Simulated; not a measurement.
**NbHg₃Sb₄: a first pass over candidate cells**

These are results of an electronic-structure code, DFT PBE, scalar-relativistic, plane waves, PAW, not measurements. The screen uses 420 eV, coarse Γ-centred meshes (up to 0.6 Å⁻¹ on the start cell), Gaussian smearing of 0.2 eV, tolerances of 0.08 eV/Å and 0.8 GPa and 16 steps at most, with the symmetry of each start kept. No spin polarisation. Energies are free energies per atom, good to about 0.1 eV/atom between metallic cells, end volumes are rough, and groups of ends are read at 0.1 Å.

The candidates are structure types from databases with the species swapped and random cells on Wyckoff sites, with guessed sizes.

| # | made from | sites | V start (Å³/atom) |
| --- | --- | --- | --- |
| 1 | random sites (P4/mmm) | Nb 1d; Hg 2f, 1a; Sb 4o | 30.8 |
| 2 | random sites (P6/mmm) | Nb 1b; Hg 3f; Sb 3g, 1a | 26.1 |
| 3 | KCu4Se3 cell (P4/mmm) | Nb 1d; Hg 1c, 2g; Sb 4i | 24.8 |
| 4 | random sites (R-3m) | Nb 3b; Hg 9e; Sb 3a, 9d | 30.9 |
| 5 | random sites (P4/mmm) | Nb 1a; Hg 2f, 1d; Sb 4k | 26.5 |
| 6 | random sites (I4/mmm) | Nb 2a; Hg 2b, 4d; Sb 8f | 29.3 |
| 7 | random sites (P6/mmm) | Nb 1a; Hg 3g; Sb 3f, 1b | 30.5 |
| 8 | Ti3MoAs4 cell (P-3m1) | Nb 1a; Hg 1b, 2c; Sb 2d, 2d | 24.1 |
| 9 | random sites (P4/mmm) | Nb 1d; Hg 2g, 1c; Sb 4m | 31.8 |
| 10 | random sites (P-62m) | Nb 1b; Hg 3f; Sb 2d, 2c | 31.6 |
| 11 | Na3BiO4 cell (Cmmm) | Nb 2d; Hg 4e, 2c; Sb 4g, 4j | 22.9 |
| 12 | MgZn3S4 cell (P-43m) | Nb 1b; Hg 3d; Sb 4e | 28.4 |
| 13 | random sites (Pm-3m) | Nb 1a; Hg 3c; Sb 3d, 1b | 31.1 |
| 14 | random sites (R3m) | Nb 3a; Hg 9b; Sb 9b, 3a | 30.1 |
| 15 | random sites (P-6m2) | Nb 1a; Hg 3k; Sb 3k, 1e | 28.8 |
| 16 | random sites (I4/mmm) | Nb 2a; Hg 4e, 2b; Sb 8j | 31.2 |
| 17 | random sites (Pm-3m) | Nb 1a; Hg 3d; Sb 1b, 3c | 33.7 |
| 18 | Tl4Br3Cl cell (P4/mmm) | Nb 1c; Hg 2h, 1d; Sb 2g, 2g | 27.1 |
| 19 | Ca4Cd3Au cell (P4/mmm) | Nb 1a; Hg 2g, 1b; Sb 2h, 2h | 31.6 |
| 20 | CsZn4P3 cell (P4/mmm) | Nb 1b; Hg 2h, 1a; Sb 4i | 27.3 |
| 21 | random sites (P-43m) | Nb 1a; Hg 3d; Sb 4e | 30.8 |
| 22 | random sites (P4/mmm) | Nb 1c; Hg 2h, 1b; Sb 4l | 26.5 |
| 23 | TaTl3S4 cell (I-43m) | Nb 2a; Hg 6b; Sb 8c | 29.5 |

**Question.** Which candidates end lowest after the short relaxation, and how do the others rank?

**Answer.** The lowest end has space group P4/mmm (No. 123) and 24.6 Å³/atom; candidates 18 and 19 both fall into it. The lowest start before relaxing, candidate 18, is one of them.

```tsv
#	E start (eV/atom)	E end (eV/atom)	end group	V end (Å³/atom)	finished	same end as
19	0.37	0.00	P4/mmm	24.6	yes	-
18	0.19	0.00	P4/mmm	24.6	yes	19
11	0.44	0.10	Cmmm	27.2	yes	-
5	1.79	0.11	P4/mmm	29.1	yes	-
2	1.30	0.12	P6/mmm	25.7	yes	-
7	1.01	0.12	P6/mmm	25.7	yes	2
21	1.56	0.14	P-43m	34.7	yes	-
8	0.26	0.15	P-3m1	26.6	yes	-
6	1.29	0.26	I4/mmm	25.6	yes	-
12	0.54	0.27	P-43m	35.1	yes	-
13	0.39	0.27	Pm-3m	26.8	yes	-
23	0.70	0.28	I-43m	25.2	yes	-
14	2.50	0.29	R3m	37.8	stopped early	-
15	1.44	0.29	P-6m2	31.2	stopped early	-
4	0.52	0.36	Pm-3m	26.6	yes	-
17	0.58	0.36	Pm-3m	27.0	yes	4
20	1.69	0.57	P4/mmm	28.6	yes	-
3	1.53	0.58	P4/mmm	28.3	yes	20
1	2.58	0.64	P4/mmm	44.9	yes	-
10	1.12	0.77	P-62m	30.6	yes	-
22	4.31	0.77	P4/mmm	48.3	yes	-
9	3.92	0.83	P4/mmm	41.0	stopped early	-
16	7.98	1.16	I4/mmm	47.2	yes	-
```

Energies count from the lowest end; groups are read at 0.1 Å. Cells stopped early, at the step cap or the time limit, are upper bounds. Ends are matched loosely, so a merged end can be a slightly distorted copy, and ends listed apart can be strained forms of one structure.

Spin–orbit coupling, which can matter for Hg and Sb, is left out. The runs shown took about 44 CPU minutes on Arm Neoverse V1, a shared host. Some types were kept out of the candidates beforehand, so the set may lack a known form.
